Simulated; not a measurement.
The cell whose phonons are given is a generated cell of Rh: the first start was made by placing the elements on the sites of a structure type, and the end was not matched to a known phase here, so it may be hypothetical. Known forms of Rh include space group No. 225.

Phonons of a relaxed structure of Rh by density-functional perturbation theory (low response-accuracy setting, no LO–TO term) at Γ and zone-boundary points with q components 0 or ½ of the primitive reciprocal vectors. All values below come from PBEsol (plane waves to 420 eV, PAW, scalar-relativistic). Γ-centred k-mesh 16×16×10, Fermi–Dirac smearing 0.05 eV. The values are rounded to 5 cm⁻¹; in metals and narrow-gap cells they move by 10 % and more with mesh and smearing.

```
Rh
1.0
    2.68742     0.00000     0.00000
   -1.34371     2.32738     0.00000
    0.00000     0.00000     4.33426
Rh
2
Direct
  0.33333   0.66667   0.75000
  0.66667   0.33333   0.25000
```

Space group P6₃/mmc (No. 194), hcp (Mg type).

**Question.** Are there soft modes? Where, and how strong?

**Answer.** No instability shows at these points (nothing beyond 15i cm⁻¹, the threshold used here). Other wavevectors were not sampled, so this does not prove stability.

**Question.** Give the phonon wavenumbers.

**Answer.** 
```tsv
q	wavenumbers (cm⁻¹; i marks imaginary)
Γ	0 (×3), 160 (×2), 255
M (½, 0, 0)	130, 145, 195, 210, 220, 240
A (0, 0, ½)	110 (×4), 200 (×2)
L (½, 0, ½)	165 (×2), 170 (×2), 240 (×2)
```

No spin polarisation in the result.
